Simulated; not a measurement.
AgI:
```cif
data_AgI
_chemical_formula_sum 'Ag1 I1'
_space_group_name_H-M_alt 'P 1'
_space_group_IT_number 1
_cell_length_a 4.35259
_cell_length_b 4.35259
_cell_length_c 4.35259
_cell_angle_alpha 60.000
_cell_angle_beta 60.000
_cell_angle_gamma 60.000
loop_
_space_group_symop_operation_xyz
  'x, y, z'
loop_
_atom_site_label
_atom_site_type_symbol
_atom_site_fract_x
_atom_site_fract_y
_atom_site_fract_z
_atom_site_occupancy
Ag1 Ag 0.00000 0.00000 0.00000 1
I1 I 0.50000 0.50000 0.50000 1
```

This is the HSE06-relaxed structure.

**Question.** All from plane-wave PAW HSE06, unless another level is named. Give the smallest direct gap on the standard path.

**Answer.** 3.38 eV.

**Question.** What about the band gap?

**Answer.** 1.86 eV (indirect).

**Question.** What about the gap with spin–orbit coupling?

**Answer.** 1.57 eV (at the special points and the edges found without it).

**Question.** What about the conduction-band minimum?

**Answer.** at X (3 equivalent valleys).

**Question.** What about the valence-band maximum?

**Answer.** at L.

Space group Fm-3m (rock salt). This is a known high-pressure phase of the composition, computed here at zero pressure and temperature. The cell was relaxed with HSE06 under the symmetry of its start; whether a distortion lowers the energy is not shown. The run is not spin-polarised. The hybrid was solved on a coarse mesh, the path and, where they were found, the r²SCAN edge points; its band edges are the extreme levels among these. Spin–orbit coupling is left out wherever it is not named.

Potentials: the earlier of the program's two PAW sets.
